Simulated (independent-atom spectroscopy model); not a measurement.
Calculated: angle-resolved photoelectron peak ratio of a uniform film on a substrate, with effective attenuation lengths from TPP-2M inelastic mean free paths (nominal band gaps) corrected for elastic scattering by the single-scattering albedo, Dirac-Hartree-Slater cross sections, magic-angle geometry in the dipole approximation. Angles are from the surface normal. Film AlAs (3.36 g/cm³) on Si (2.33 g/cm³), photon energy 1253.6 eV, peaks As 3p3/2 (film) and Si 2s (substrate).

Attenuation lengths: 2.28 nm for the film peak in the film, 2.26 nm for the substrate peak in the film and 2.33 nm in the substrate.

Question: The model is R = R∞·[1 − exp(−d/(L_f cos θ))]/exp(−d/(L_s cos θ)), with L_f and L_s the lengths of the film and substrate peaks in the film, and R∞ = 1.087 the ratio of the two bulk signals. How thick is the film?

```
emission angle (°)  film/substrate ratio
                 0                  2.82
                10                  2.90
                20                  3.16
                30                  3.68
                40                  4.70
                45                  5.56
                50                  6.89
                55                  9.06
```

Answer: d = 2.9 nm. At normal emission 1 − exp(−d/L_f) = 0.720 and exp(−d/L_s) = 0.277, which gives R ≈ 2.82.
